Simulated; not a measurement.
GdN:
```cif
data_GdN
_chemical_formula_sum 'Gd1 N1'
_space_group_name_H-M_alt 'P 1'
_space_group_IT_number 1
_cell_length_a 3.51704
_cell_length_b 3.51704
_cell_length_c 3.51704
_cell_angle_alpha 60.000
_cell_angle_beta 60.000
_cell_angle_gamma 60.000
loop_
_space_group_symop_operation_xyz
  'x, y, z'
loop_
_atom_site_label
_atom_site_type_symbol
_atom_site_fract_x
_atom_site_fract_y
_atom_site_fract_z
_atom_site_occupancy
Gd1 Gd 0.00000 0.00000 0.00000 1
N1 N 0.50000 0.50000 0.50000 1
```
Starting moments (μB, in the order of the atoms Gd N): 7.1 -0.1.

Relaxed with r²SCAN.

Problem. Tabulate the valence density and the electron localisation function along the shortest Gd–Gd contact (3.52 Å), the unnamed program at the r²SCAN level (PAW).

Solution. 

```csv
distance from Gd (Å),density (e/Å³),ELF
0.35,10.01,0.68
0.53,6.32,0.84
0.70,3.14,0.83
0.88,1.33,0.71
1.06,0.54,0.41
1.23,0.24,0.13
1.41,0.13,0.06
1.58,0.10,0.06
1.76,0.10,0.07
1.93,0.10,0.06
2.11,0.13,0.06
2.29,0.24,0.13
2.46,0.54,0.41
2.64,1.33,0.71
2.81,3.14,0.83
2.99,6.32,0.84
3.17,10.01,0.68
```

The density is the valence pseudo-density with augmentation charge, so density and ELF within about 1 Å of a nucleus are not all-electron values.

Space group Fm-3m (rock salt). Symmetry was held in the r²SCAN relaxation. Magnetic state: ferromagnetic, chosen from 3 collinear starts compared on coarse meshes (ties went to the first, and starts can fall back to one state), not a proven ground state. The 4f shell is in the valence, and the state reached may lie above the lowest one. Other orbital occupations within this spin state were not tried. No Hubbard U is applied. Scalar-relativistic: spin–orbit coupling is off unless named, which matters more the heavier the elements.

Potentials: the later of the program's two PAW sets.
